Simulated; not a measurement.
Fe3C in space group P6_322 (No. 182; Fe on 6g, C on 2c) at seven volumes, PBEsol in a plane-wave PAW code, shape and atoms relaxed at each. One row is withheld.

| V (Å³/atom) | P (GPa) |
|---|---|
| 8.729 | 28.29 |
| 9.017 | 17.45 |
| 9.305 | 8.15 |
| 9.593 | 0.02 |
| 9.880 | -6.05 |
| 10.168 | ? |
| 10.456 | -15.05 |

### Question
Fit the shown pressures and predict the withheld one.

### Answer
P = (3/2)B₀(x^(7/2) − x^(5/2))[1 + (3/4)(B′ − 4)(x − 1)] with x = (V₀/V)^(2/3). Least squares on the six rows gives V₀ = 9.606 Å³/atom, B₀ = 227 GPa, B′ = 5.62. At V = 10.168, x = 0.9628 and P = -11.00 GPa. The run itself gave -10.49 GPa.

The workflow started from a Materials Project entry (that database holds measured and hypothetical structures alike); the Crystallography Open Database copy checked does not list it. COD files the formula under space group No. 62, so this cell is another polymorph or a model. Whether it is the stable phase at ambient conditions was not checked. Symmetry was held in the PBEsol relaxation; whether a distortion lowers the energy is not shown. The final state is ferromagnetic, chosen from 4 collinear starts compared on coarse meshes (ties went to the first, and starts can fall back to one state), not a proven ground state.

Potentials: the earlier of the program's two PAW sets. The files were generated under PBE; for other functionals the program regenerates the frozen cores, and for LDA and PBEsol the local potential too.
